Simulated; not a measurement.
The relaxed structure here is a generated cell of GaSb: the first start was made by a random draw of sites in a space group, and the end was not matched to a known phase here, so it may be hypothetical. Known forms of GaSb include space group No. 216.

A relaxed structure of GaSb. These are PBEsol (plane waves to 420 eV, PAW, scalar-relativistic) values and carry that method's errors.

```cif
data_GaSb
_chemical_formula_sum 'Ga1 Sb1'
_space_group_name_H-M_alt 'P 1'
_space_group_IT_number 1
_cell_length_a 4.02814
_cell_length_b 4.02814
_cell_length_c 4.02814
_cell_angle_alpha 60.000
_cell_angle_beta 60.000
_cell_angle_gamma 60.000
loop_
_space_group_symop_operation_xyz
  'x, y, z'
loop_
_atom_site_label
_atom_site_type_symbol
_atom_site_fract_x
_atom_site_fract_y
_atom_site_fract_z
_atom_site_occupancy
Ga1 Ga 0.00000 0.00000 0.00000 1
Sb1 Sb 0.50000 0.50000 0.50000 1
```

**Question.** Find the space group and the Wyckoff positions (tolerance 0.01 Å).

**Answer.** Space group Fm-3m (No. 225); a = b = c = 5.6967 Å, α = β = γ = 90.00°

```
atom  site  symmetry       x       y       z
----  ----  --------  ------  ------  ------
Ga      4a      m-3m  0.0000  0.0000  0.0000
Sb      4b      m-3m  0.5000  0.5000  0.5000
```

This is the rock salt type.

**Question.** Give the shortest distances between elements (the closest pairs, up to four, under 3.6 Å).

**Answer.** Ga–Sb 2.85 Å.

Volume per atom: 23.11 Å³
Band gap: no gap (metallic)
Density of states at the Fermi level: about 0.55 states/eV/atom (0.05 eV Fermi–Dirac broadening, 14×14×14 k-mesh)

No spin polarisation in the result.

The run could not lose the symmetry of its start; a randomly shaken copy of 4 atoms returns to this structure.

All atoms sit on sites fixed by symmetry, so only the cell could relax.
